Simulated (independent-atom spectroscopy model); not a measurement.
## Angle-resolved photoemission from 1.9 nm La on SiC

Model calculation of the angle-resolved photoelectron peak ratio of a uniform film on a substrate, with effective attenuation lengths from TPP-2M inelastic mean free paths (nominal band gaps) corrected for elastic scattering by the single-scattering albedo, Dirac-Hartree-Slater cross sections, magic-angle geometry in the dipole approximation. Angles are from the surface normal. Film La (6.08 g/cm³) on SiC (3.21 g/cm³), photon energy 1486.7 eV, peaks La 3d5/2 (film) and C 1s (substrate).

Attenuation lengths: 1.18 nm for the film peak in the film, 1.92 nm for the substrate peak in the film and 2.32 nm in the substrate.

The ratio is R = R∞·[1 − exp(−d/(L_f cos θ))]/exp(−d/(L_s cos θ)), with L_f and L_s the first two lengths and R∞ = 7.680 the ratio of the bulk signals, which holds the third.

```csv
emission angle (°),film/substrate ratio
0,16.5
10,16.9
20,18.0
30,20.3
40,24.5
45,27.9
50,32.8
55,40.4
```
